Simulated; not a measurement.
**Volume and energy of Al intermetallics**

A comparison from first-principles data. At a bond pad, solder joint or contact a metal film reacts with Al. The energy released drives the reaction, and the change of volume leaves voids or stress.

The yardstick is AuAl2. A metal film 50 nm thick converts fully to the phase named, taking solid Al as needed.

Levels of theory: volume per atom: r²SCAN, relaxed cell; metal volume, Al volume: r²SCAN, the element in its room-temperature structure; ΔH_f: r²SCAN, 0 K, against the elements in the same set-up, no fitted corrections.

The figures follow from the printed values by these rules: product = film × (1 + y) × V/V(metal); Al consumed = film × y × V(Al)/V(metal); volume change = (1 + y)V/(V(metal) + yV(Al)) − 1; energy per metal atom = ΔH_f × (1 + y).

```csv
crystal,Al atoms per metal atom,V (Å³/atom),V of the metal (Å³/atom),V of Al (Å³/atom),ΔH_f (eV/atom),product thickness (nm),Al consumed (nm),volume change (%),energy per metal atom (eV)
TiAl3 (I4/mmm),3.000,15.65,17.31,15.90,−0.433,181,138,−3.7,−1.73
"AuAl2 (Fm-3m), reference",2.000,18.09,17.53,15.90,−0.485,155,90.7,10.0,−1.46
"TaAl3 (I4/mmm, tI8)",3.000,15.64,18.05,15.90,−0.371,173,132,−4.9,−1.48
"CuAl (C2/m, mS20)",1.000,13.69,11.44,15.90,−0.240,120,69.5,0.1,−0.48
```

Runs started from generated or typed cells of the structure named: TiAl3. Not checked to be the ambient phase: TaAl3 (I4/mmm, tI8); CuAl (C2/m, mS20). Spin–orbit coupling is left out unless named. No other phase of the formula is at hand at the same level beside TaAl3 (I4/mmm, tI8), CuAl (C2/m, mS20). ΔH_f counts from the lowest computed solid of each element: Al (Fm-3m), Au (Fm-3m), Cu (Fm-3m), Ta (Im-3m), Ti (P6/mmm, the ω phase, which r²SCAN puts slightly below the usual hcp Ti; the metal volume is that of hcp Ti).

For TaAl3 (I4/mmm, tI8), step by step:

1. product thickness: 50 × (1 + 3.000) × 15.64/18.05 = 173 nm
2. Al consumed: 50 × 3.000 × 15.90/18.05 = 132 nm
3. volume change: 100 × ((1 + 3.000) × 15.64/(18.05 + 3.000 × 15.90) − 1) = −4.9 %
4. energy per metal atom: −0.371 × (1 + 3.000) = −1.48 eV

By volume change (least shrinkage first): AuAl2 (10.0 ± 1.2), CuAl (C2/m, mS20) (0.1 ± 1.1), TiAl3 (−3.7 ± 1.0) ≈ TaAl3 (I4/mmm, tI8) (−4.9 ± 1.0). The ± follows from allowances picked for this note (volume per atom 1 %, metal volume 1 %, 0.3 % on the figure itself), carried to first order and added in quadrature; ≈ joins neighbours closer than their two ± added in quadrature.

The trade-off between high volume change and low energy per metal atom leaves these rows undominated: TiAl3 (−3.7, −1.73); AuAl2 (10.0, −1.46). The reference is on the front.

With Al in excess the reaction goes on to the richest stable phase, which need not be among the rows; which phase grows first, and how fast, is kinetic. Phases over 50 meV/atom above the lowest one at hand were not drawn (by r²SCAN where it compared them, else by the largest value; a layered or molecular lowest phase counts only with a dispersion term); other phases could lie lower still. The rows are a sample and no shortlist: familiar crystals first, some related and some not, whatever their agreement with measurement; tables with many equal figures were not kept. Limits of the draw: ΔH_f under −0.02 eV/atom; for ΔH_f, runs without a dispersion term and no Mn. As a rule kept out of such tables: 4f compounds, open-shell compounds run without a Hubbard term, cells found unstable in the tests at hand, cells close to a higher symmetry, and runs set to a pressure or over 12 % in volume from the crystal's fullest run.
